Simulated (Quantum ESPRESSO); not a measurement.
Quadrupole interaction in Se

```
Se
1.0
    5.65532     3.26510     1.61317
   -5.65532     3.26510     1.61317
    0.00000    -6.53021     1.61317
Se
6
Cartesian
  0.69691   4.53716   2.69042
 -0.69691  -4.53716   2.14910
 -4.27774  -1.66504   2.69042
  4.27774   1.66504   2.14910
  3.58084  -2.87212   2.69042
 -3.58084   2.87212   2.14910
```
The cell comes from the Materials Project (a computed structure). It is Se in R-3; whether this form has been observed was not checked. Stability against distortions was not tested. Forces on the atoms reach 0.28 eV/Å at this level.

Convention: |Vzz| is the largest principal value, η_Q = (Vxx − Vyy)/Vzz, |C_Q| = |eQVzz/h|. Cores are frozen. Se had no test against all-electron runs. The structure is static (0 K, no zero-point motion).

Task: What do the calculations give at each independent site (field gradients by the PAW reconstruction of the field gradient on a scalar-relativistic PBE ground state (a modified build of Quantum ESPRESSO, JTH datasets), 20 Ha, k-mesh 5×5×5 through Γ)?

Result: 
```tsv
site	site symmetry	Vzz (a.u.)	η_Q	∣C_Q∣ (MHz)
Se (atoms 1, 2, 3, 4, 5, 6)	1	-5.813	0.29	–
```
